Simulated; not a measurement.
Q: Rb2S (anti-fluorite, space group No. 225) is relaxed with DFT-PBE with PAW potentials. What lattice parameters of the conventional cell result?

A: a = 7.832 Å.

Q: Is it a metal or does it have a gap at this level?

A: A gap of 1.96 eV, indirect.

Space group Fm-3m (anti-fluorite). The workflow started from a Materials Project entry (that database holds measured and hypothetical structures alike); the Crystallography Open Database files this formula in space group No. 225, but the cells were not matched. Whether it is the stable phase at ambient conditions was not checked. Symmetry was held in the PBE relaxation; whether a distortion lowers the energy is not shown. Scalar-relativistic: spin–orbit coupling is off unless named, which matters more the heavier the elements.

Potentials: the later of the program's two PAW sets.
